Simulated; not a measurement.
RbFeSe2O8:
```cif
data_FeO8RbSe2
_chemical_formula_sum 'Rb1 Fe1 Se2 O8'
_space_group_name_H-M_alt 'P-3m1'
_space_group_IT_number 164
_space_group_name_Hall '-P 3 2"'
_cell_length_a 5.38268
_cell_length_b 5.38268
_cell_length_c 8.26259
_cell_angle_alpha 90.000
_cell_angle_beta 90.000
_cell_angle_gamma 120.000
loop_
_atom_site_label
_atom_site_type_symbol
_atom_site_symmetry_multiplicity
_atom_site_Wyckoff_symbol
_atom_site_fract_x
_atom_site_fract_y
_atom_site_fract_z
_atom_site_occupancy
Rb1 Rb 1 a 0.00000 0.00000 0.00000 1
Fe1 Fe 1 b 0.00000 0.00000 0.50000 1
Se1 Se 2 d 0.66667 0.33333 0.28729 1
O1 O 2 d 0.66667 0.33333 0.09290 1
O2 O 6 i 0.33521 0.16760 0.35202 1
```
The run is spin-polarised, in the one order tried: ferromagnetic.

Relaxed at zero pressure with HSE06 in a plane-wave PAW code.

Task: The volume is lowered by 3 % and shape and atoms relax at that volume. What pressure results, and how do the axes share the change?

Result: 0.7 GPa; a -0.2 %, b -0.2 %, c -2.6 %; the energy rises by 1 meV/atom.

Task: The gap sampled on the k-mesh is 3.42 eV before. And after?

Result: 3.44 eV.

Task: Give the new structure.

Result: 
Space group P-3m1 (No. 164); a = b = 5.3715 Å, c = 8.0482 Å, α = β = 90.00°, γ = 120.00°

```json
[
 {"atom": "Rb", "site": "1a", "symmetry": "-3m.", "x": "0.0000", "y": "0.0000", "z": "0.0000"},
 {"atom": "Fe", "site": "1b", "symmetry": "-3m.", "x": "0.0000", "y": "0.0000", "z": "0.5000"},
 {"atom": "Se", "site": "2d", "symmetry": "3m.", "x": "0.6667", "y": "0.3333", "z": "0.2815"},
 {"atom": "O", "site": "2d", "symmetry": "3m.", "x": "0.6667", "y": "0.3333", "z": "0.0821"},
 {"atom": "O", "site": "6i", "symmetry": ".m.", "x": "0.3349", "y": "0.1675", "z": "0.3482"}
]
```

The phase is kept; no other phase was compared at this pressure.

The workflow started from a Materials Project entry (that database holds measured and hypothetical structures alike); the Crystallography Open Database copy checked does not list it. Its standing as an ambient phase is unchecked. Symmetry was held in the HSE06 relaxation; whether a distortion lowers the energy is not shown. Magnetic state: ferromagnetic, the only order run, not a proven ground state. The cell computed holds one magnetic atom, so no antiferromagnetic order was within reach. Other orbital occupations within this spin state were not tried. Scalar-relativistic: spin–orbit coupling is off unless named, which matters more the heavier the elements.

Potentials: the later of the program's two PAW sets.
